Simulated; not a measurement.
Bi (A7 (α-As type)), relaxed and computed with several functionals (plane waves, PAW).

| functional | a (Å) | c (Å) | V (Å³/atom) |
|---|---|---|---|
| PBEsol | 4.525 | 11.651 | 34.44 |
| LDA | 4.494 | 11.499 | 33.51 |
| PBE+D3(BJ) | 4.533 | 11.659 | 34.58 |

All cells were relaxed under the symmetry of their starts (and spin orders); stability against distortions was not tested throughout. Scalar-relativistic: spin–orbit coupling is off unless named, which matters more the heavier the elements.

Potentials: the earlier of the program's two PAW sets. The files were generated under PBE; for other functionals the program regenerates the frozen cores, and for LDA and PBEsol the local potential too.

The program is a plane-wave DFT code.
